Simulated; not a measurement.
BAs:
```xyz
6
Lattice="3.4290 0.0000 0.0000 -1.7145 2.9696 0.0000 0.0000 0.0000 7.4026" Properties=species:S:1:pos:R:3 pbc="T T T"
B      1.7145     0.0000     3.7013
B     -0.8572     1.4848     1.2338
B      0.8572     1.4848     6.1688
As     1.7145     0.0000     0.0000
As    -0.8572     1.4848     4.9351
As     0.8572     1.4848     2.4675
```

Relaxed with PBEsol. Special points in fractions of this cell's reciprocal vectors: Γ (0.000, 0.000, 0.000); M (0.500, 0.000, 0.000); K (0.333, 0.333, 0.000); A (0.000, 0.000, 0.500); L (0.500, 0.000, 0.500); H (0.333, 0.333, 0.500).

**Question.** List the band energies nearest the valence-band maximum at these points for plane-wave PAW PBEsol.

**Answer.** In eV from the valence-band maximum; about four levels below and three above (degenerate sets whole), none deeper than 8.9 eV; points with the same levels are listed once.

| k | below | above |
|---|---|---|
| Γ | -1.26 -1.26 -0.95 0.00 | 2.13 2.13 2.60 |
| M | -4.16 -3.18 -2.82 -2.54 | 0.31 0.63 0.84 |
| K | -5.70 -5.70 -3.50 -2.59 -2.59 | 0.67 2.30 2.30 |
| A | -1.19 -1.17 -1.17 -0.74 | 1.91 2.47 2.62 |
| L | -3.88 -3.63 -3.38 -3.01 | 1.74 2.17 2.52 |
| H | -5.78 -5.78 -3.26 -2.78 | 2.71 3.67 3.67 |

Space group P6_222. The start of the workflow was typed in or built on a structure type; neither database checked (COD, Materials Project) lists it. It is not the phase usual at ambient conditions (space group No. 216). The cell was relaxed with PBEsol under the symmetry of its start; of distortions, only those at the zone centre were tested. Its formation energy is positive at this level, so the cell may be metastable or incomplete. Spin–orbit coupling is left out wherever it is not named.

Potentials: the earlier of the program's two PAW sets. The files were generated under PBE; for other functionals the program regenerates the frozen cores, and for LDA and PBEsol the local potential too.
